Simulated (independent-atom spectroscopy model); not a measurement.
TlBF₄: neutron scattering length density

Material: TlBF₄, density 5.306 g/cm³ (from a DFT-relaxed cell). Calculated from tabulated bound coherent scattering lengths (real part) and cross sections, with absorption scaled as 1/v; nuclear scattering only.

Wavelength 1.798 Å.

```
Scattering length density                                : 4.03 × 10⁻⁶ Å⁻²
Absorption coefficient                                   : 8.45 cm⁻¹
Incoherent coefficient                                   : 0.0210 cm⁻¹
N × coherent cross section (no crystal structure)        : 0.321 cm⁻¹
1/e length, absorption and incoherent                    : 1.18 mm
X-ray scattering length density at Cu Kα (rₑNΣf₁, Henke) : 36.6 × 10⁻⁶ Å⁻²
```
